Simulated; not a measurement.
**MgTiNO: computed property card**

MgTiNO:
```
CELL_PARAMETERS angstrom
      2.95602     0.00000     0.00000
      0.00000     2.95602     0.00000
      0.00000     0.00000     4.30890
ATOMIC_POSITIONS crystal
  Ti 0.00000 0.00000 0.00000
  N  0.50000 0.50000 0.00000
  Mg 0.50000 0.50000 0.50000
  O  0.00000 0.00000 0.50000
```

Space group P4/mmm (No. 123); conventional cell a = 2.9560 Å, b = 2.9560 Å, c = 4.3089 Å, α = 90.00°, β = 90.00°, γ = 90.00°.

Method: DFT-PBEsol with PAW potentials. The cell and atoms are relaxed at this level. Other levels are named where they apply.

**Cell and energy**

```yaml
volume_per_atom: 9.41 Å³
density: 4.51 g/cm³
Formation energy from the elements (no fitted shifts): -2115 meV/atom
```

**Electronic structure**

```yaml
electronic_character: metallic (no gap)
Density of states at the Fermi level: 0.34 states/eV per atom (mean over ±0.08 eV)
```

**Magnetism**

```yaml
magnetic_order: non-magnetic (starting moments vanished)
```

**Mechanics**

```yaml
Bulk modulus (Birch–Murnaghan fit): 214 GPa
Pressure derivative B′: 4.5
Elastic constants (relaxed ions, GPa): C11 = 455, C12 = 128, C13 = 115, C33 = 346, C44 = 161, C66 = 182
mechanical_stability: stable (all eigenvalues of C positive)
hill_bulk_and_shear_moduli: 217 and 160 GPa
Young's modulus: 384 GPa
Poisson's ratio: 0.21
debye_temperature_from_the_elastic_constants: 927 K
```

**Phonons**

```yaml
highest_zone_centre_frequency: 547 cm^-1
zone_centre_stability: no imaginary mode at Γ
```

The start of the workflow was typed in or built on a structure type; neither database checked (COD, Materials Project) lists it. Its standing as an ambient phase is unchecked. The PBEsol relaxation kept the symmetry of its start. The workflow began spin-polarised and lost its moments. The compound may be a true metal, but semilocal functionals without U, or a wrong spin order, can also close a gap. As this level gives no gap, shear constants depend on the k-mesh and smearing (Fermi–Dirac, 0.1 eV here). As this level gives no gap, phonon frequencies hold no LO–TO term and depend on the k-mesh and smearing (Fermi–Dirac, 0.1 eV here). On the denser mesh and wider smearing of the elastic run this cell carries a stress of 0.4 GPa. The references are the lowest solids computed at this level, not always the standard phases (solids in place of the gases).

Potentials: the later of the program's two PAW sets.
